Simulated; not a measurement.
A relaxed structure of PbS. Space group P-6m2 (No. 187), AFLOW prototype AB_hP2_187_d_a (B_h, as in WC). Calculation: r2SCAN (plane waves to 500 eV, PAW, scalar-relativistic).

```cif
data_PbS
_chemical_formula_sum 'Pb1 S1'
_space_group_name_H-M_alt 'P 1'
_space_group_IT_number 1
_cell_length_a 4.05180
_cell_length_b 4.05180
_cell_length_c 3.78003
_cell_angle_alpha 90.000
_cell_angle_beta 90.000
_cell_angle_gamma 120.000
loop_
_space_group_symop_operation_xyz
  'x, y, z'
loop_
_atom_site_label
_atom_site_type_symbol
_atom_site_fract_x
_atom_site_fract_y
_atom_site_fract_z
_atom_site_occupancy
Pb1 Pb 0.00000 0.00000 0.00000 1
S1 S 0.66667 0.33333 0.50000 1
```

* **Volume per atom**: 26.87 Å³
* **Band gap**: zero (metallic)
* **Density of states at the Fermi level**: about 0.036 states/eV/atom (0.05 eV Fermi–Dirac broadening, 13×13×12 k-mesh)
* **Shortest distances**: Pb–S 3.01 Å
* **k-mesh**: 13×13×12

Band energies at high-symmetry points (eV from the Fermi level; labels of this space group; no spin-orbit coupling), from −5 eV up to 2.9 eV:

| point | energies |
|---|---|
| Γ | -2.39 -1.80 -1.80 |
| M | -2.86 -1.77 -1.34 2.17 |
| K | -4.36 -1.18 0.19 2.22 |
| A | -1.20 -1.20 0.13 1.35 |
| L | -4.29 -4.23 -1.55 2.38 |
| H | -4.35 -4.14 -2.49 -0.25 |

No spin polarisation in the result.

The run could not lose the symmetry of its start.

All atoms sit on sites fixed by symmetry, so only the cell could relax.

The first start was generated by placing the elements on the sites of a structure type. Materials Project lists a structure of PbS in the same space group, P-6m2 (No. 187); the sites were not compared with it, nor with measured phases. Known forms of PbS include space group No. 225.
